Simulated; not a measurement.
SrZrO3:
```
SrZrO3
1.0
    2.90280     1.67593     4.70903
   -2.90280     1.67593     4.70903
    0.00000    -3.35186     4.70903
Sr Zr O
2 2 6
Direct
  0.26698   0.26698   0.26698
  0.76698   0.76698   0.76698
  0.01163   0.01163   0.01163
  0.51163   0.51163   0.51163
  0.75301   0.18927   0.32939
  0.32939   0.75301   0.18927
  0.18927   0.32939   0.75301
  0.82939   0.68927   0.25301
  0.25301   0.82939   0.68927
  0.68927   0.25301   0.82939
```

Relaxed with PBEsol.

Question: Give the optical modes at the zone centre with their infrared activity from DFPT, plane-wave PAW PBEsol.

Answer: Transverse frequencies, without the LO–TO term; a row sums one degenerate level.

```csv
ω (cm⁻¹),degeneracy,IR ((D/Å)²/amu),activity,symmetry
19,2,0.40,IR,E
53,1,23.54,IR,A1
87,1,0.00,IR-inactive,A2
126,2,19.66,IR,E
165,2,0.10,IR,E
192,2,24.79,IR,E
208,1,33.27,IR,A1
231,2,68.91,IR,E
263,1,0.09,IR,A1
276,1,0.00,IR-inactive,A2
320,2,29.53,IR,E
322,1,0.00,IR-inactive,A2
355,1,0.00,IR-inactive,A2
397,2,0.00,IR-inactive,E
488,1,42.44,IR,A1
513,2,69.08,IR,E
551,2,0.02,IR,E
789,1,0.00,IR-inactive,A2
```

Question: How high does the top mode go among those that the LO–TO term moves?

Answer: 711 cm⁻¹ for q along x, 711 cm⁻¹ for q along y, 699 cm⁻¹ for q along z.

Space group R3c. The start of the workflow was typed in or built on a structure type; neither database checked (COD, Materials Project) lists it. COD files the formula under space group No. 62, 63, 221, so this cell is another polymorph or a model. Whether it is the stable phase at ambient conditions was not checked. The PBEsol relaxation kept the symmetry of its start; phonons on a q-mesh show no instability. No spin polarisation was allowed.

Potentials: the earlier of the program's two PAW sets. The files were generated under PBE; for other functionals the program regenerates the frozen cores, and for LDA and PBEsol the local potential too.
